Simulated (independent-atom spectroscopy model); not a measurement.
**Electron-excited X-ray lines of LiLa₂Fe₂Te₂O₁₂**

Material: LiLa₂Fe₂Te₂O₁₂, density 5.512 g/cm³ (from a DFT-relaxed cell). Simulated for a thin foil from relativistic binary-encounter-Bethe cross sections with tabulated yields, Coster-Kronig feeding and branching; no absorption or detector response. Only a fixed set of main lines is modelled (Kα, Kβ; from Sc Lℓ, Lη, Lα, Lβ1-4,6,15, Lγ1-3; from Gd Mα and Mβ, which are rough), and Siegbahn partners within 80 eV are merged at their weighted mean. Lines under 0.5 % are left out.

Conditions: 60 keV beam, spectrum up to 40 keV.

| energy (keV) | assignment | relative intensity |
| --- | --- | --- |
| 0.525 | O Kα1,2 | 100.0 |
| 0.615 | Fe Lℓ | 2.5 |
| 0.628 | Fe Lη | 0.68 |
| 0.705 | Fe Lα1,2 | 23.8 |
| 0.718 | Fe Lβ1 | 6.8 |
| 0.792 | Fe Lβ3,4 | 1.3 |
| 3.335 | Te Lℓ | 0.93 |
| 3.768 | Te Lα1,2 | 24.8 |
| 4.029 | Te Lβ1 | 11.1 |
| 4.101 | Te Lβ3,4 | 4.5 |
| 4.121 | La Lℓ | 0.94 |
| 4.302 | Te Lβ2,15 | 3.3 |
| 4.572 | Te Lγ1 | 1.5 |
| 4.649 | La Lα1,2 | 24.1 |
| 4.829 | Te Lγ2,3 | 0.94 |
| 5.042 | La Lβ1 | 10.5 |
| 5.062 | La Lβ4 | 1.6 |
| 5.143 | La Lβ3 | 2.5 |
| 5.384 | La Lβ2,15 | 3.9 |
| 5.792 | La Lγ1 | 1.8 |
| 6.069 | La Lγ2,3 | 0.95 |
| 6.400 | Fe Kα1,2 | 25.1 |
| 7.058 | Fe Kβ1,3 | 3.4 |
| 27.202 | Te Kα2 | 0.92 |
| 27.472 | Te Kα1 | 1.7 |
| 33.442 | La Kα1 | 0.85 |

Question: How do the shares of the listed intensity compare with the atomic fractions?

Answer: O: 38.4 % of the intensity, 63.2 % of the atoms; Fe: 24.5 % of the intensity, 10.5 % of the atoms; Te: 19.1 % of the intensity, 10.5 % of the atoms; La: 18.1 % of the intensity, 10.5 % of the atoms. Ionisation cross sections and fluorescence yields differ from line to line. No peak is listed for Li (not excited, outside the range or under the cut).
